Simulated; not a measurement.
The relaxed structure here is a generated cell of Ti: the first start was made by placing the elements on the sites of a structure type, and the end was not matched to a known phase here, so it may be hypothetical. Known forms of Ti include space group No. 194.

The end point of a relaxation of Ti. Space group I4/mmm (No. 139), AFLOW prototype A_tI2_139_a (A_a). These are PBE (plane waves to 420 eV, PAW, scalar-relativistic) values and carry that method's errors.

```cif
data_Ti2
_chemical_formula_sum 'Ti2'
_space_group_name_H-M_alt 'I4/mmm'
_space_group_IT_number 139
_space_group_name_Hall '-I 4 2'
_cell_length_a 3.41425
_cell_length_b 3.41425
_cell_length_c 2.96063
_cell_angle_alpha 90.000
_cell_angle_beta 90.000
_cell_angle_gamma 90.000
loop_
_atom_site_label
_atom_site_type_symbol
_atom_site_symmetry_multiplicity
_atom_site_Wyckoff_symbol
_atom_site_fract_x
_atom_site_fract_y
_atom_site_fract_z
_atom_site_occupancy
Ti1 Ti 2 a 0.00000 0.00000 0.00000 1
```
(The calculation used a cell of 1 atom; values per cell refer to that cell.)

* **Volume per atom**: 17.26 Å³
* **Band gap**: no gap (metallic)
* **Density of states at the Fermi level**: about 2.0 states/eV/atom (0.05 eV Fermi–Dirac broadening, 21×21×21 k-mesh)
* **Shortest distances**: Ti–Ti 2.83 Å
* **k-mesh**: 21×21×21

Band energies at high-symmetry points (eV from the Fermi level; labels of this space group; no spin-orbit coupling), from −5 eV up to 1.6 eV:

```
point           energies
-----  -----------------
Γ         0.30 1.43 1.43
X        -2.52 0.49 0.50
M            -2.33 -2.00
Z            -2.15 -1.79
Z0           -2.15 -1.79
P      -0.85 -0.85 -0.26
N       -2.49 -0.80 1.53
```

No spin polarisation in the result.

The run could not lower the symmetry of its start; a shaken copy of this end point relaxes with PBE to P6₃/mmc (No. 194), 0.10 eV/atom lower.
